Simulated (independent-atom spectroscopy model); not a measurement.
## X-ray reflectivity of ZnO / CuO / Al₂O₃

Simulated: specular X-ray reflectivity by Parratt recursion with Névot-Croce roughness and Henke factors; no beam divergence or background; θ is the grazing angle of incidence, not 2θ. Photon energy 8047.8 eV; layers from the top.

```tsv
layer	density (g/cm³)	thickness (nm)	roughness of its top (nm)
ZnO	5.1	16.7	0.97
CuO	5.52	11.9	0.45
Al₂O₃	3.95	substrate	0.72
```

| θ (°) | log₁₀ R |
| --- | --- |
| 0.08 | 0.00 |
| 0.11 | -0.01 |
| 0.14 | -0.01 |
| 0.17 | -0.01 |
| 0.2 | -0.02 |
| 0.23 | -0.02 |
| 0.26 | -0.03 |
| 0.29 | -0.05 |
| 0.32 | -0.25 |
| 0.35 | -1.45 |
| 0.38 | -0.98 |
| 0.41 | -1.27 |
| 0.44 | -1.87 |
| 0.47 | -1.85 |
| 0.5 | -1.86 |
| 0.53 | -2.20 |
| 0.56 | -2.54 |
| 0.59 | -2.36 |
| 0.62 | -2.31 |
| 0.65 | -2.53 |
| 0.68 | -3.01 |
| 0.71 | -3.20 |
| 0.74 | -2.98 |
| 0.77 | -2.99 |
| 0.8 | -3.25 |
| 0.83 | -3.56 |
| 0.86 | -3.47 |
| 0.89 | -3.37 |
| 0.92 | -3.50 |
| 0.95 | -3.93 |
| 0.98 | -4.42 |
| 1.01 | -4.07 |
| 1.04 | -3.87 |
| 1.07 | -3.96 |
| 1.1 | -4.29 |
| 1.13 | -4.66 |
| 1.16 | -4.54 |
| 1.19 | -4.46 |
| 1.22 | -4.65 |
| 1.25 | -5.21 |
| 1.28 | -5.39 |
| 1.31 | -4.88 |
| 1.34 | -4.73 |
| 1.37 | -4.86 |
| 1.4 | -5.30 |
| 1.43 | -6.12 |
| 1.46 | -5.83 |
| 1.49 | -5.56 |
| 1.52 | -5.70 |
| 1.55 | -6.20 |

The reflectivity stays below one half from 0.35° on. Away from its ends the grid shows 9 minima deeper than 0.02 in log₁₀ R, and log₁₀ R is -6.2 at 1.55°.
